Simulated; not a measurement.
AlN (rock salt, space group No. 225) at seven volumes, the unnamed program at the r²SCAN level (PAW), scaled uniformly. One row is withheld.

```tsv
V (Å³/atom)	P (GPa)	gap on the k-mesh (eV)
7.481	?	?
7.728	19.31	5.88
7.974	8.96	5.84
8.221	0.02	5.53
8.467	-7.69	5.23
8.714	-14.34	4.95
8.961	-20.07	4.68
```

Task: Fit the shown pressures and predict the withheld one.

Result: P = (3/2)B₀(x^(7/2) − x^(5/2))[1 + (3/4)(B′ − 4)(x − 1)] with x = (V₀/V)^(2/3). Least squares on the six rows gives V₀ = 8.221 Å³/atom, B₀ = 276 GPa, B′ = 3.95. At V = 7.481, x = 1.0649 and P = 31.37 GPa. The run itself gave 31.33 GPa.

Task: Do the same for the gap.

Result: A parabola in y = ln(V/V₀) gives E_g = 5.53 + (-8.0)y + (-26)y² eV; at y = -0.0943 that is 6.06 eV. The run gave 5.82 eV, so one smooth curve does not hold; the edges may move to other bands or points.

Space group Fm-3m (rock salt). This is a known high-pressure phase of the composition, relaxed here at zero pressure and then scaled; all rows are static, without temperature. The r²SCAN relaxation started from a trigonal cell of lower symmetry and ended in rock salt; whether some other distortion lowers the energy is not shown. The volume moved by -17 % from that trigonal start.

Potentials: the earlier of the program's two PAW sets. The files were generated under PBE; for other functionals the program regenerates the frozen cores, and for LDA and PBEsol the local potential too.
